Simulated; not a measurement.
According to the unnamed program at the PBE level (PAW), GaNi3 in the Cu3Au type structure (Pm-3m) relaxes to a = 3.585 Å. Ga has 12 nearest neighbours from 2.53 Å (cuboctahedral); Ni has 12 nearest neighbours from 2.53 Å (cuboctahedral). Against the elements it lies at -0.28 eV/atom, with no fitted shifts.

Electronic character: metallic (no gap). The magnetic state found is ferromagnetic. The net moment is 0.20 μB per atom.

The workflow started from a Materials Project entry (that database holds measured and hypothetical structures alike); the Crystallography Open Database copy checked does not list it. Its standing as an ambient phase is unchecked. The cell was relaxed with PBE under the symmetry of its start; its stability against distortions is not shown here. Spin order of the final state: ferromagnetic, the only order run, not a proven ground state. The references are the lowest solids computed at this level, not always the standard phases. Spin–orbit coupling is left out wherever it is not named.

Potentials: the earlier of the program's two PAW sets.
